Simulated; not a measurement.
LiH₃O₂ in space group C2/m (No. 12; Pearson symbol mS24) at seven volumes, DFT-r²SCAN+D4 with PAW potentials, shape and atoms relaxed at each. One row is withheld.

| V (Å³/atom) | P (GPa) | gap on the k-mesh (eV) |
|---|---|---|
| 6.714 | 4.04 | 5.99 |
| 6.935 | ? | ? |
| 7.156 | 1.15 | 5.68 |
| 7.378 | -0.01 | 5.54 |
| 7.599 | -1.00 | 5.42 |
| 7.820 | -1.84 | 5.31 |
| 8.042 | -2.57 | 5.20 |

**Question.** Fit the shown pressures and predict the withheld one.

**Answer.** P = (3/2)B₀(x^(7/2) − x^(5/2))[1 + (3/4)(B′ − 4)(x − 1)] with x = (V₀/V)^(2/3). Least squares on the six rows gives V₀ = 7.376 Å³/atom, B₀ = 35.5 GPa, B′ = 4.07. At V = 6.935, x = 1.0420 and P = 2.48 GPa. The run itself gave 2.48 GPa.

**Question.** Do the same for the gap.

**Answer.** A parabola in y = ln(V/V₀) gives E_g = 5.54 + (-4.3)y + (4)y² eV; at y = -0.0617 that is 5.83 eV. The run gave 5.82 eV.

The first step of the workflow began from a Materials Project structure, measured or hypothetical; the Crystallography Open Database files this formula in space group No. 12, but the cells were not matched. Whether it is the stable phase at ambient conditions was not checked. The r²SCAN+D4 relaxation kept the symmetry of its start; whether a distortion lowers the energy is not shown.

Potentials: the later of the program's two PAW sets.
